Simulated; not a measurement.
Sb2Pt: input and output

The input, for the program (plane waves, PAW):

```yaml
crystal:
  lattice:
    - [6.45066, 0.0, 0.0]
    - [0.0, 6.45066, 0.0]
    - [0.0, 0.0, 6.45066]
  atoms:
    - { symbol: Pt, position: [0.0, 0.0, 0.0] }
    - { symbol: Pt, position: [0.5, 0.0, 0.5] }
    - { symbol: Pt, position: [0.5, 0.5, 0.0] }
    - { symbol: Pt, position: [0.0, 0.5, 0.5] }
    - { symbol: Sb, position: [0.371, 0.371, 0.371] }
    - { symbol: Sb, position: [0.129, 0.629, 0.871] }
    - { symbol: Sb, position: [0.871, 0.129, 0.629] }
    - { symbol: Sb, position: [0.629, 0.871, 0.129] }
    - { symbol: Sb, position: [0.629, 0.629, 0.629] }
    - { symbol: Sb, position: [0.871, 0.371, 0.129] }
    - { symbol: Sb, position: [0.129, 0.871, 0.371] }
    - { symbol: Sb, position: [0.371, 0.129, 0.871] }
  symmetry: { tolerance: 0.0003 }
kpoints:
  mp_grid: { grid: [4, 4, 4], shift: [0, 0, 0] }
  band_path:
    path:
      - [0.0, 0.0, 0.0]
      - [0.0, 0.5, 0.0]
      - [0.5, 0.5, 0.0]
      - [0.0, 0.0, 0.0]
      - [0.5, 0.5, 0.5]
      - [0.0, 0.5, 0.0]
      - [0.5, 0.5, 0.5]
      - [0.5, 0.5, 0.0]
      - [0.5, 0.0, 0.0]
    npoints: 7
magnetization:
  spin_polarized: false
scf:
  occupations: { method: fermi_dirac, width: 0.0574 }
  lower_state_search: "off"
  max_iter: 200
hamiltonian:
  pseudopotentials: { kind: paw }
  xc: r2scan
basis:
  ecutwfc: 500
  fft_grid_basis: typed
output:
  forces: true
  stress: true
  eigenvalues: true
  bader: true
  populations: true
  elf: true
  write_potential: true
  volumetric_format: npy
  dos:
    e_range: [-12, 8]
    de: 0.05
    projected: { site_lists: { Pt: [Pt], Sb: [Sb] } }
checkpoint:
  read: saved_state
```

The run starts from an earlier solution of this cell. 

Parts of the output:

```
Pseudopotentials: kind: paw
Pseudopotential: Pt, paw, valence charge 18, recommended cutoff 500 eV (meta_gga), Pt.paw
Pseudopotential: Sb, paw, valence charge 15, recommended cutoff 500 eV (meta_gga), Sb.paw
Functional definition: r2SCAN
  exchange = r2scan_x(k0 = k0, k1 = k1, a1 = a1)
  correlation = r2scan_c
Crystal: 12 atoms, lattice volume = 268.419 Å³
Basis set: ecut = 500 eV, 6859 PW (Γ), exchange–correlation on 192×192×192 points (64 copies of the dense FFT grid, shifted against one another)
Bands: 116, of which v1, the nominal top of the filled ones, is band 96 counted from 1 (95 counted from 0)
Symmetry: 24 space group operations
Space group: Pa-3 (ITA 205), of the structure as read, at distance tolerance 1.9e-3 Å
k-points: 11 of 64
Initial density: read from a saved state, or passed on in memory by an earlier SCF of this step, an earlier step, the calling program or the single point that the run made first
Functional: x = r2scan, c = r2scan; τ floored in thin density (d = 2e-4 eV/Å³)
SCF iter   1: F=-102146.3354 eV  Δρ=1.22e-3  dr2=4.90e-3  dr2_τ=1.52e-3
SCF iter   2: F=-102146.3383 eV  Δρ=4.47e-4  dr2=4.82e-4  dr2_τ=2.02e-4
SCF iter   3: F=-102146.3384 eV  Δρ=2.23e-4  dr2=1.52e-4  dr2_τ=1.17e-5
SCF iter   4: F=-102146.3385 eV  Δρ=4.51e-5  dr2=5.37e-6  dr2_τ=4.43e-7
SCF iter   5: F=-102146.3388 eV  Δρ=1.41e-5  dr2=4.34e-7  dr2_τ=5.06e-8
SCF iter   6: F=-102146.3388 eV  Δρ=3.81e-6  dr2=3.06e-8  dr2_τ=1.77e-9
Free energy (F): -102146.3388 eV
Harris-Foulkes:  -102146.3388 eV  (|F-HF|=2.50e-8)
Internal energy: -102146.3159 eV  (E = F + TS)
E sigma→0 (E₀):  -102146.3273 eV
Entropy (-TS):   -0.0230 eV (-1.913 meV/atom)
Fermi energy:    14.4915 eV
--- Per-component energies (eV) ---
  E_band       = -2152.7619
  E_kinetic    = 4214.9284
  E_local      = -19673.4720  (includes V_loc(G=0)·N_el)
  E_nonlocal   = 3714.9457
  E_hartree    = 8450.3092
  E_xc         = -2027.9365
  E_vxc        = -2185.5627  (∫ρ·V_xc dr)
  E_paw        = -74746.6868  (= ΣΔE_a)
  E_vpaw       = -5266.6777  (= ΣTr[D̂ρ^β])
  E_aug_tail   = 0.0006  (compensation charges beyond the density's cutoff)
  E_vtau       = 142.4543  (kinetic-family band-sum trace: ∫τ·v_τ [+ j·A + Jᵃ·Aᵃ] dr)
  E_ewald      = -22081.5269
  E_core_change = 3.1223  (= ΣΔE_core)
  E_smearing   = -0.0230  (= −TS)
--- Forces (eV/Å), atoms counted from 1 ---
  atom   1  Pt     0.0000     0.0000     0.0000
  atom   2  Pt     0.0000     0.0000     0.0000
  atom   3  Pt     0.0000     0.0000     0.0000
  atom   4  Pt     0.0000     0.0000     0.0000
  atom   5  Sb     0.3926     0.3926     0.3926
  atom   6  Sb    -0.3926    -0.3926     0.3926
  atom   7  Sb     0.3926    -0.3926    -0.3926
  atom   8  Sb    -0.3926     0.3926    -0.3926
  atom   9  Sb    -0.3926    -0.3926    -0.3926
  atom  10  Sb     0.3926     0.3926    -0.3926
  atom  11  Sb    -0.3926     0.3926     0.3926
  atom  12  Sb     0.3926    -0.3926     0.3926
--- Stress (GPa, compression-positive) ---
        3.1071       0.0000       0.0000
        0.0000       3.1071       0.0000
        0.0000       0.0000       3.1071
  P = ⅓ Tr σ = 3.1071 GPa (31.071 kbar)
--- Bader charges: 12 sites ---
  site symbol  charge [e]  shift [e]
     0     Pt     -0.9192     0.0014
     1     Pt     -0.9192     0.0014
     2     Pt     -0.9192     0.0014
     3     Pt     -0.9192     0.0014
     4     Sb      0.4596     0.0007
     5     Sb      0.4596     0.0007
     6     Sb      0.4596     0.0007
     7     Sb      0.4596     0.0007
     8     Sb      0.4596     0.0007
     9     Sb      0.4596     0.0007
    10     Sb      0.4596     0.0007
    11     Sb      0.4596     0.0007
```

Origin: a known structure type with other elements, at an estimated volume, so it need not be a known compound.

Time and hardware: the run behind this (12 atoms in its input) took 5 min on one thread (processor not recorded). The program was a development build.
